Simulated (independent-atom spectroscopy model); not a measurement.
Ion backscattering of SmSnPt

Material: SmSnPt, density 11.451 g/cm³ (from a DFT-relaxed cell). Calculated for a thin film: kinematic factor at the mean atomic weight, Rutherford cross section in the laboratory frame with L'Ecuyer screening, area = atoms × cross section. Energy loss, isotope splitting and nuclear resonances are left out, resolution is ideal, and atoms about as light as the ion give no peak.

Conditions: 2 MeV ⁴He ions, scattering angle 120°.

```tsv
energy (keV)	assignment	relative intensity	kinematic factor	cross section (b/sr)
1808	Sn	41.4	0.9038	5.70
1846	Sm	63.4	0.9232	8.74
1881	Pt	100.0	0.9403	13.8
```
